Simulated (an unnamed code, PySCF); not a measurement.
**FNa (SMILES [F][Na]): values from several kinds of calculation**

```
quantity                             value                                                                                                     level  conditions
--------------------------  --------------  --------------------------------------------------------------------------------------------------------  ----------
dipole moment                       8.02 D                                                                                   B3LYP/def2-TZVPD, PySCF         [1]
dipole moment                       8.08 D                                                                               CAM-B3LYP/def2-TZVPD, PySCF         [1]
dipole moment                       7.81 D                                                                                     PBE/def2-TZVPD, PySCF         [1]
dipole moment                       8.06 D                                                                                  r2SCAN/def2-TZVPD, PySCF         [1]
highest occupied level            -6.60 eV                                                                                   B3LYP/def2-TZVPD, PySCF         [1]
highest occupied level            -8.46 eV                                                                               CAM-B3LYP/def2-TZVPD, PySCF         [1]
highest occupied level            -5.08 eV                                                                                     PBE/def2-TZVPD, PySCF         [1]
highest occupied level            -5.26 eV                                                                                  r2SCAN/def2-TZVPD, PySCF         [1]
mean static polarisability      14.1 bohr³                                                                                   B3LYP/def2-TZVPD, PySCF         [1]
mean static polarisability      12.9 bohr³                                                                               CAM-B3LYP/def2-TZVPD, PySCF         [1]
mean static polarisability      17.6 bohr³                                                                                     PBE/def2-TZVPD, PySCF         [1]
mean static polarisability      14.2 bohr³                                                                                  r2SCAN/def2-TZVPD, PySCF         [1]
orbital gap                        4.82 eV                                                                                   B3LYP/def2-TZVPD, PySCF         [1]
orbital gap                        7.38 eV                                                                               CAM-B3LYP/def2-TZVPD, PySCF         [1]
orbital gap                        3.07 eV                                                                                     PBE/def2-TZVPD, PySCF         [1]
orbital gap                        4.03 eV                                                                                  r2SCAN/def2-TZVPD, PySCF         [1]
atomisation energy          115.5 kcal/mol  CCSD(T)/CBS(def2-TZVPP,def2-QZVPP) + [CCSDT(Q) - CCSD(T)]/def2-QZVPP + [FCI - CCSDT(Q)]/def2-SVP, unnamed        [2]
atomisation energy De       114.9 kcal/mol                                                              CCSD(T)/CBS(def2-TZVPPD,def2-QZVPPD), unnamed        [3]
```

[1] gas phase, geometry B3LYP-D3(BJ)/def2-TZVPD. [2] electronic, to ground-state atoms. No spin-orbit coupling. [3] geometry B3LYP-D3(BJ)/def2-TZVP (unnamed code). Frozen core, no spin-orbit coupling.

Each value carries the errors of the level beside it; levels differ from row to row.
